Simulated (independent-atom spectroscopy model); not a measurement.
SrIr₂: microprobe k-ratios

Material: SrIr₂, density 12.968 g/cm³ (from a cell in the Crystallography Open Database). Simulated microprobe data: single-scattering Monte Carlo (8000 tracks, Dirac elastic cross sections, Joy-Luo stopping), k-ratios against notional pure-element standards, absorption on the way out, no fluorescence or Coster-Kronig feeding. H to Be give no line.

Beam 20 keV at normal incidence, take-off angle 52.5°.

```
 line  mass share (%)  k-ratio  k / mass fraction  escaping fraction  mean depth (nm)
Sr Lα            18.6    0.181               0.98               0.67              230
Ir Mα            81.4    0.727               0.89               0.64              230
```

Run: 0.85 s of CPU time on 1 thread of Intel(R) Xeon(R) Processor @ 2.60GHz (shared host), peak memory 0.87 GiB. The time includes the standards where they had not yet been cached.
